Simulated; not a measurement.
Crystals of one structure type (rock salt) and one family of elements, relaxed and computed with plane-wave PAW PBEsol.

```tsv
crystal	V (Å³/atom)	K_Hill (GPa)
SrO	16.80	93.8
BaO	20.68	77.8
CaS	22.34	61.6
CaSe	25.26	?
MgTe	25.75	49.9
BaS	31.73	46.5
BaTe	41.81	32.1
```

### Question
Fit a straight line to ln K against ln V and predict the withheld value.

### Answer
Least squares on the 6 shown rows: ln K = -1.16 × ln V + (7.789), with a scatter of 7 %. For CaSe this gives 57.0. The run itself gave 52.1, so the line overshoots by somewhat more than the scatter.

Standing as an ambient phase not checked: MgTe, rock salt. All cells were relaxed under the symmetry of their starts (and spin orders); stability against distortions was not tested throughout. Scalar-relativistic: spin–orbit coupling is off unless named, which matters more the heavier the elements.

Potentials: the later of the program's two PAW sets.
